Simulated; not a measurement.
A run. Input:

Input:
```yaml
crystal:
  lattice:
    - [-2.9824506554, 2.9824506554, 5.4794626179]
    - [2.9824506554, -2.9824506554, 5.4794626179]
    - [2.9824506554, 2.9824506554, -5.4794626179]
  atoms:
    - { symbol: Mo, position: [0.8034650375, 0.3034650375, 0.8280445671] }
    - { symbol: Mo, position: [0.3034650375, 0.4754204704, 0.5] }
    - { symbol: Mo, position: [0.4754204704, 0.9754204704, 0.1719554329] }
    - { symbol: Mo, position: [0.9754204704, 0.8034650375, 0.5] }
    - { symbol: Mo, position: [0.6965349625, 0.5245795296, 0.5] }
    - { symbol: Mo, position: [0.1965349625, 0.6965349625, 0.1719554329] }
    - { symbol: Mo, position: [0.0245795296, 0.1965349625, 0.5] }
    - { symbol: Mo, position: [0.5245795296, 0.0245795296, 0.8280445671] }
    - { symbol: Mo, position: [0.0, 0.0, 0.0] }
    - { symbol: Mo, position: [0.5, 0.5, 0.0] }
    - { symbol: B, position: [0.8785732156, 0.3785732156, 0.2571464311] }
    - { symbol: B, position: [0.3785732156, 0.1214267844, 0.5] }
    - { symbol: B, position: [0.1214267844, 0.6214267844, 0.7428535689] }
    - { symbol: B, position: [0.6214267844, 0.8785732156, 0.5] }
    - { symbol: Si, position: [0.25, 0.25, 0.0] }
    - { symbol: Si, position: [0.75, 0.75, 0.0] }
kpoints:
  mp_grid: { grid: [10, 10, 10] }
  band_path:
    path:
      - [[0.0, 0.0, 0.0], [0.0, 0.0, 0.5], [0.25, 0.25, 0.25], [0.0, 0.5, 0.0], [0.0, 0.0, 0.0], [0.5, 0.5, -0.5], [0.3240645871, 0.6759354129, -0.3240645871]]  # Γ-X-P-N-Γ-M-S
      - [[-0.3240645871, 0.3240645871, 0.3240645871], [0.0, 0.0, 0.0]]  # S_0-Γ
      - [[0.0, 0.0, 0.5], [-0.1481291741, 0.1481291741, 0.5]]  # X-R
      - [[0.5, 0.5, -0.1481291741], [0.5, 0.5, -0.5]]  # G-M
    npoints: 7
basis: { xc_grid: 2 }
hamiltonian:
  xc: lda
  pseudopotentials: { kind: paw }
scf:
  n_extra_bands: 32
  convergence: { dr2_threshold: 0.0000000001 }
  occupations: { method: gaussian, width: 0.05 }
checkpoint: { write: metal.run }
output:
  forces: true
  stress: true
  eigenvalues: true
  cutoff_correction: 700 eV
  dos:
    e_range: [-15.0, 12.0]
    de: 0.05
    nscf_kmesh: { grid: [15, 15, 15] }
    projected: { site_lists: { cell: [B, Mo, Si] } }
```

Output (shortened):

```
Pseudopotential: Mo, paw, valence charge 14
Pseudopotential: B, paw, valence charge 3
Pseudopotential: Si, paw, valence charge 4
Functional definition: SPW92
Crystal: 16 atoms, lattice volume = 194.960 Å³
Basis set: ecut = 420 eV, 3783 PW (Γ), exchange–correlation on 96×96×96 points (8 copies of the dense FFT grid, shifted against one another)
Bands: 112, of which v1, the nominal top of the filled ones, is band 80 counted from 1 (79 counted from 0)
Symmetry: 16 space group operations
Space group: I4/mcm (ITA 140), of the structure as read, at distance tolerance 5.8e-5 Å
k-points: 102 of 1000
SCF iter   1: F=—  HF=-50252.125002 eV  |F-HF|=—  |Δ(HF+E_count)|=         —  Δρ=6.17e-3  dr2=3.41e-2  ethr=1.77e-3  ⟨swp⟩=5.1  Hψ=42138  notcnv=0  defer=879
preconditioner: auto → Kerker (q_TF=auto, 2.640 Å⁻¹)
SCF iter   2: F=—  HF=-50252.122751 eV  |F-HF|=—  |Δ(HF+E_count)|=   2.25e-3  Δρ=3.53e-3  dr2=1.15e-2  ethr=2.13e-5  ⟨swp⟩=1.2  Hψ=13199  notcnv=0  defer=1350
SCF iter   3: F=—  HF=-50252.121006 eV  |F-HF|=—  |Δ(HF+E_count)|=   1.75e-3  Δρ=3.23e-4  dr2=1.48e-4  ethr=7.18e-6  ⟨swp⟩=2.0  Hψ=12161  notcnv=0  defer=1350
SCF iter   4: F=—  HF=-50252.120961 eV  |F-HF|=—  |Δ(HF+E_count)|=   4.46e-5  Δρ=7.13e-5  dr2=1.01e-5  ethr=9.26e-8  ⟨swp⟩=2.0  Hψ=13889  notcnv=0  defer=1350
SCF iter   5: F=—  HF=-50252.121041 eV  |F-HF|=—  |Δ(HF+E_count)|=   8.02e-5  Δρ=1.07e-5  dr2=2.24e-7  ethr=6.30e-9  ⟨swp⟩=2.0  Hψ=12897  notcnv=0  defer=1350
SCF iter   6: F=—  HF=-50252.121041 eV  |F-HF|=—  |Δ(HF+E_count)|=   5.77e-8  Δρ=2.43e-6  dr2=1.72e-8  ethr=1.40e-10  ⟨swp⟩=2.0  Hψ=12469  notcnv=0  defer=1350
SCF iter   7: F=—  HF=-50252.121041 eV  |F-HF|=—  |Δ(HF+E_count)|=   4.63e-9  Δρ=4.96e-7  dr2=7.41e-10  ethr=1.08e-11  ⟨swp⟩=2.0  Hψ=12715  notcnv=0  defer=1350
SCF iter   8: F=-50252.121041 eV  HF=-50252.121041 eV  |F-HF|=1.46e-11  |Δ(HF+E_count)|=  1.46e-10  Δρ=8.01e-8  dr2=1.75e-11  ethr=1.00e-12  ⟨swp⟩=9.6  Hψ=49974  notcnv=0
SCF 1 converged in 8 iterations: F = -50252.121041 eV  dr2 = 1.75e-11
NSCF: frozen V_eff on 67 k-points
NSCF: frozen V_eff on 288 k-points
SCF converged after 8 iterations
Free energy (F): -50252.121041 eV
Harris-Foulkes:  -50252.121041 eV  (|F-HF|=1.46e-11)
Internal energy: -50252.108270 eV  (E = F + TS)
E sigma→0 (E₀):  -50252.114656 eV
Entropy (-TS):   -0.012771 eV (-0.798 meV/atom)
Estimated correction to a cutoff of 700 eV: -0.010619 eV
Fermi energy:    20.019228 eV
--- Per-component energies (eV) ---
  E_band       = -461.612775
  E_kinetic    = 4725.143542
  E_local      = -8644.547893  (includes V_loc(G=0)·N_el)
  E_nonlocal   = 1576.937127
  E_hartree    = 2965.206351
  E_xc         = -2079.724851
  E_vxc        = -2556.587644  (∫ρ·V_xc dr)
  E_paw        = -32157.487800  (= ΣΔE_a)
  E_vpaw       = -1492.970903  (= ΣTr[D̂ρ^β])
  E_aug_tail   = 0.000305  (compensation charges beyond the density's cutoff)
  E_ewald      = -16642.715212
  E_core_change = 5.080161  (= ΣΔE_core)
  E_smearing   = -0.012771  (= −TS)
  E_closure    = 0.000000  (closes the sum)
  Σ components = -50252.121041   (vs F -50252.121041, Δ=0.00e0)
  [band-id]    e_kinetic+e_local+e_nonlocal+2·e_hartree+e_vxc+e_vpaw+e_augmentation_tail = -461.612763   (vs E_band -461.612775, Δ=1.23e-5)
--- Forces (eV/Å), atoms counted from 1 ---
  atom   1  Mo    -0.00006117    -0.00006117     0.00004651
  atom   2  Mo     0.00006117    -0.00006117     0.00004651
  atom   3  Mo     0.00006117     0.00006117     0.00004651
  atom   4  Mo    -0.00006117     0.00006117     0.00004651
  atom   5  Mo    -0.00006117     0.00006117    -0.00004651
  atom   6  Mo     0.00006117     0.00006117    -0.00004651
  atom   7  Mo     0.00006117    -0.00006117    -0.00004651
  atom   8  Mo    -0.00006117    -0.00006117    -0.00004651
  atom   9  Mo     0.00000000     0.00000000     0.00000000
  atom  10  Mo     0.00000000     0.00000000     0.00000000
  atom  11  B     -0.00143091    -0.00143091     0.00000000
  atom  12  B      0.00143091    -0.00143091     0.00000000
  atom  13  B      0.00143091     0.00143091     0.00000000
  atom  14  B     -0.00143091     0.00143091     0.00000000
  atom  15  Si     0.00000000     0.00000000     0.00000000
  atom  16  Si     0.00000000     0.00000000     0.00000000
  max |Σ_I F_I| component: 7.37e-18 eV/Å
--- Stress (GPa, compression-positive) ---
        0.011633       0.000000       0.000000
        0.000000       0.011633       0.000000
        0.000000       0.000000      -0.000262
  P = ⅓ Tr σ = 0.0077 GPa (0.077 kbar)
--- Band table (eV; the first three rows and the last of 102) ---
  k-point 0: bands = ["-41.1698", "-41.0379", "-40.9758", "-40.9628", "-40.9435", "-40.9430", "-40.9430", "-40.9205", "-40.9205", "-40.9088", "-15.8286", "-15.7928", "-15.7928", "-15.6145", "-15.6145", "-15.6000", "-15.5652", "-15.4824", "-15.4718", …
  k-point 1: bands = ["-41.1651", "-41.0445", "-40.9763", "-40.9644", "-40.9549", "-40.9430", "-40.9300", "-40.9287", "-40.9138", "-40.9050", "-15.8162", "-15.7943", "-15.7845", "-15.6417", "-15.6241", "-15.5921", "-15.5296", "-15.5273", "-15.4639", …
  k-point 2: bands = ["-41.1514", "-41.0592", "-40.9786", "-40.9744", "-40.9560", "-40.9442", "-40.9431", "-40.9187", "-40.9011", "-40.8989", "-15.7912", "-15.7814", "-15.7620", "-15.6813", "-15.6469", "-15.5969", "-15.5757", "-15.4697", "-15.4399", …
  k-point 101: bands = ["-41.1423", "-41.0379", "-41.0255", "-40.9603", "-40.9597", "-40.9597", "-40.9591", "-40.9037", "-40.9037", "-40.8738", "-15.7652", "-15.7423", "-15.7423", "-15.7293", "-15.7293", "-15.5696", "-15.5260", "-15.5109", "-15.3703", …
```

Cost: about 7 core-minutes (a rough figure) on shared cores.

The workflow started from an entry of the Crystallography Open Database (COD). Its standing as an ambient phase is unchecked. The LDA relaxation kept the symmetry of its start; whether a distortion lowers the energy is not shown. No spin polarisation was allowed. Spin–orbit coupling is left out wherever it is not named.

Potentials: the later of the program's two PAW sets.

The program is a plane-wave DFT code.
